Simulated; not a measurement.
Values for one crystal, relaxed and computed with r²SCAN in a plane-wave PAW code; other levels are named.

| Property | Value |
|---|---|
| Volume per atom | 21.08 Å³ |
| Electronic character | metallic (no gap) |
| Density of states at the Fermi level | 0.31 states/eV per atom (mean over ±0.08 eV) |
| Gap with spin–orbit coupling | none (metallic) |
| Pressure derivative B′ | 4.8 |
| Formation energy from the elements (no fitted shifts) | -0.038 eV/atom |
| Bulk modulus (Birch–Murnaghan fit) | 82.0 GPa |

Problem. Pick the material that matches.
(A) HfN, rock salt
(B) InP, NiAs type
(C) GaP, rock salt
(D) P2W, Cmc2_1 (P on 4a, P on 4a, W on 4a)

Solution. B, InP, NiAs type

Space group P6_3/mmc (NiAs type). The start of the workflow was typed in or built on a structure type; neither database checked (COD, Materials Project) lists it. It is not the phase usual at ambient conditions (space group No. 216). Symmetry was held in the r²SCAN relaxation; its stability against distortions is not shown here. The references are the lowest solids computed at this level, not always the standard phases. Spin–orbit coupling is left out wherever it is not named.

Potentials: the earlier of the program's two PAW sets. The files were generated under PBE; for other functionals the program regenerates the frozen cores, and for LDA and PBEsol the local potential too.
